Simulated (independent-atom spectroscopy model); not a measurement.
## X-ray reflectivity of Cu / InP

Simulated: specular X-ray reflectivity by Parratt recursion with Névot-Croce roughness and Henke factors; no beam divergence or background; θ is the grazing angle of incidence, not 2θ. Photon energy 17479.3 eV; layers from the top.

```tsv
layer	density (g/cm³)	thickness (nm)	roughness of its top (nm)
Cu	7.99	8.99	0.8
InP	4.81	substrate	0.43
```

(θ (°), log₁₀ R): (0.100, -0.03), (0.150, -0.14), (0.200, -0.56), (0.250, -1.49), (0.300, -2.64), (0.350, -2.24), (0.400, -2.47), (0.450, -3.25), (0.500, -4.30), (0.550, -3.52), (0.600, -3.59), (0.650, -4.16), (0.700, -6.05), (0.750, -4.71), (0.800, -4.57), (0.850, -4.90), (0.900, -5.59), (0.950, -5.67), (1.000, -5.50), (1.050, -5.64), (1.100, -6.00), (1.150, -6.25), (1.200, -6.29), (1.250, -6.39), (1.300, -6.61), (1.350, -6.83), (1.400, -6.98), (1.450, -7.12), (1.500, -7.29), (1.550, -7.48), (1.600, -7.66), (1.650, -7.84), (1.700, -8.01), (1.750, -8.20), (1.800, -8.39), (1.850, -8.57), (1.900, -8.76), (1.950, -8.95)

The reflectivity stays below one half from 0.2° on. Away from its ends the grid shows 4 minima deeper than 0.02 in log₁₀ R, and log₁₀ R is -9.0 at 1.95°.
